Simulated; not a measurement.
NaI (rock salt, space group No. 225) under volume change, DFT-PBE with PAW potentials, scaled uniformly.

```
V (Å³/atom)  E − E(relaxed) (meV/atom)  P (GPa)  gap on the k-mesh (eV)
-----------  -------------------------  -------  ----------------------
31.644                            16.1     1.79                    3.84
32.687                             6.8     1.09                    3.74
33.731                               …        …                       …
34.774                             0.0     0.01                    3.58
35.817                               …        …                       …
36.860                             5.2    -0.76                    3.44
37.903                            11.2    -1.06                    3.37
```

Q: Complete the blanks.

A: 
- 33.731, E − E(relaxed) (meV/atom): 1.6
- 33.731, P (GPa): 0.50
- 33.731, gap on the k-mesh (eV): 3.66
- 35.817, E − E(relaxed) (meV/atom): 1.3
- 35.817, P (GPa): -0.41
- 35.817, gap on the k-mesh (eV): 3.50

Q: What does a third-order Birch–Murnaghan fit give for V₀, B₀ and B′?

A: V₀ = 34.79 Å³/atom, B₀ = 15.1 GPa, B′ = 4.7.

Q: How does the gap respond to pressure near equilibrium?

A: dE_g/d ln V ≈ -2.6 eV, so dE_g/dP = −(dE_g/d ln V)/B₀ ≈ 170 meV/GPa (for the gap sampled on this mesh).

Space group Fm-3m (rock salt). The cell was relaxed with PBE under the symmetry of its start. Scalar-relativistic: spin–orbit coupling is off unless named, which matters more the heavier the elements.

Potentials: the later of the program's two PAW sets.
